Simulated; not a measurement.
This input for RaSe in the CsCl-type structure was spoiled on purpose:

```yaml
crystal:
  lattice:
    - [7.58289851, 0.0, 0.0]
    - [0.0, 7.58289851, 0.0]
    - [0.0, 0.0, 7.58289851]
  atoms:
    - { symbol: Ra, position: [0.0, 0.0, 0.0] }
    - { symbol: Se, position: [0.5, 0.5, 0.5] }
basis:
  ecutwfc: 600
  ecutrho_ratio: 5
kpoints:
  mp_grid: { grid: [6, 6, 6] }
hamiltonian:
  xc: pbesol
scf:
  occupations: { method: gaussian, width: 0.05 }
  max_iter: 100
output:
  forces: true
  stress: true
```

Launched as:
```sh
dft run input.yaml --threads 4 --pin off --max-ram 4096MiB --backend cpu --events-out ev --progress --plain --runs-dir out
```

What the program printed:

```
SCF iter   1: F=—  HF=-20610.758873 eV  |F-HF|=—  |Δ(HF+E_count)|=         —  Δρ=2.48e-2  dr2=1.63e1  ethr=3.10e-3  ⟨swp⟩=7.2  Hψ=2338  notcnv=0
SCF iter   2: F=—  HF=-20607.289975 eV  |F-HF|=—  |Δ(HF+E_count)|=    3.47e0  Δρ=2.62e-2  dr2=1.11e1  ethr=3.10e-3  ⟨swp⟩=4.4  Hψ=1150  notcnv=0  defer=2
SCF iter   3: F=—  HF=-20606.656375 eV  |F-HF|=—  |Δ(HF+E_count)|=   6.34e-1  Δρ=1.42e-2  dr2=7.09e0  ethr=3.10e-3  ⟨swp⟩=3.9  Hψ=1048  notcnv=0
SCF iter   4: F=—  HF=-20605.834559 eV  |F-HF|=—  |Δ(HF+E_count)|=   8.22e-1  Δρ=3.47e-3  dr2=1.66e-1  ethr=3.10e-3  ⟨swp⟩=3.0  Hψ=743  notcnv=0
SCF iter   5: F=—  HF=-20605.938381 eV  |F-HF|=—  |Δ(HF+E_count)|=   1.04e-1  Δρ=8.68e-3  dr2=2.38e0  ethr=4.60e-4  ⟨swp⟩=3.6  Hψ=749  notcnv=0  recentre
SCF iter   6: F=—  HF=-20606.436245 eV  |F-HF|=—  |Δ(HF+E_count)|=   4.98e-1  Δρ=1.30e-2  dr2=5.15e0  ethr=4.60e-4  ⟨swp⟩=4.8  Hψ=863  notcnv=0  defer=1
SCF iter   7: F=—  HF=-20605.818096 eV  |F-HF|=—  |Δ(HF+E_count)|=   6.18e-1  Δρ=3.08e-3  dr2=2.63e-1  ethr=4.60e-4  ⟨swp⟩=3.8  Hψ=836  notcnv=0
SCF iter   8: F=—  HF=-20605.884869 eV  |F-HF|=—  |Δ(HF+E_count)|=   6.68e-2  Δρ=7.14e-3  dr2=1.49e0  ethr=4.60e-4  ⟨swp⟩=3.4  Hψ=677  notcnv=0  recentre
...
SCF iter  12: F=—  HF=-20605.809184 eV  |F-HF|=—  |Δ(HF+E_count)|=   1.01e-4  Δρ=4.14e-5  dr2=4.20e-5  ethr=1.77e-7  ⟨swp⟩=2.0  Hψ=499  notcnv=0
SCF iter  13: F=—  HF=-20605.809190 eV  |F-HF|=—  |Δ(HF+E_count)|=   5.55e-6  Δρ=8.37e-5  dr2=1.90e-4  ethr=1.17e-7  ⟨swp⟩=1.0  Hψ=440  notcnv=0  recentre
SCF iter  14: F=—  HF=-20605.809191 eV  |F-HF|=—  |Δ(HF+E_count)|=   1.44e-6  Δρ=8.75e-5  dr2=2.17e-4  ethr=1.17e-7  ⟨swp⟩=1.0  Hψ=440  notcnv=0
SCF iter  15: F=-20605.809183 eV  HF=-20605.809183 eV  |F-HF|=7.86e-8  |Δ(HF+E_count)|=   7.76e-6  Δρ=3.30e-6  dr2=2.00e-7  ethr=1.21e-9  ⟨swp⟩=4.9  Hψ=1612  notcnv=0
```

```
SCF 1 converged in 15 iterations: F = -20605.809183 eV  dr2 = 2.00e-7
SCF converged after 15 iterations
Free energy (F): -20605.809183 eV
E sigma→0 (E₀):  -20605.800534 eV
Entropy (-TS):   -0.017298 eV (-8.649 meV/atom)
Fermi energy:    -1.299216 eV
--- Forces (eV/Å), atoms counted from 1 ---
  atom   1  Ra     0.00000000     0.00000000     0.00000000
  atom   2  Se     0.00000000     0.00000000     0.00000000
--- Stress (GPa, compression-positive) ---
       -0.709881       0.000000       0.000000
        0.000000      -0.709881       0.000000
        0.000000       0.000000      -0.709881
  P = ⅓ Tr σ = -0.7099 GPa (-7.099 kbar)
```

**Question.** What is wrong with it?

**Answer.** A lattice typed in bohr. Against the sound input: crystal.lattice: [[7.58289851, 0.0, 0.0], [0.0, 7.58289851, 0.0], [0.0, 0.0, 7.58289851]] (the cap on iterations is only a precaution).

The run converged all the same, so nothing but a comparison shows the fault. Its energy lies 3696 meV/atom from the sound one. Cost: 8.3 s on 4 threads of Arm Neoverse V1 (shared host), peak memory 1.7 GiB. The run before the change (PBEsol, 600 eV, 6×6×6 mesh) gave:

| run | P (GPa) | gap on the mesh (eV) | cell moment (μB) | largest force component (eV/Å) |
| --- | --- | --- | --- | --- |
| sound | 0.0 | 1.52 | – | 0.000 |
| spoiled | -0.7 | metal | – | 0.000 |

This is a trial structure: the heavier alkaline earths' oxides and chalcogenides take the rock-salt structure.

Of that run: Kohn–Sham gaps of semilocal functionals lie under measured ones, often by a third or more.
